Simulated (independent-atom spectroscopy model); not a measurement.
# Au₂S: electron backscattering and penetration

Material: Au₂S, density 11.192 g/cm³ (from a cell in the Crystallography Open Database). Monte Carlo simulation with 6000 electron tracks, free-atom Dirac elastic cross sections and the Joy-Luo stopping power; no straggling, secondaries or channelling.

Input settings:

```yaml
task: "sem"
elements: ["Au", "S"]
counts: [2, 1]
density: 11.192   # g/cm^3
beam_energy: [2, 3, 10]   # keV
tilt: 60   # deg
```

Beam tilt 60° from the normal.

| beam (keV) | backscatter coefficient | mean exit energy / beam energy | depth holding 99 % of tracks (nm) | median deposition depth (nm) | radius holding 90 % of exits (nm) |
| --- | --- | --- | --- | --- | --- |
| 2 | 0.57 | 0.74 | 31 | 6.2 | 17 |
| 3 | 0.58 | 0.77 | 50 | 11 | 28 |
| 10 | 0.59 | 0.81 | 280 | 71 | 150 |

Run: 0.33 s of CPU time on 1 thread of Intel(R) Xeon(R) Processor @ 2.60GHz (shared host), peak memory 0.87 GiB.
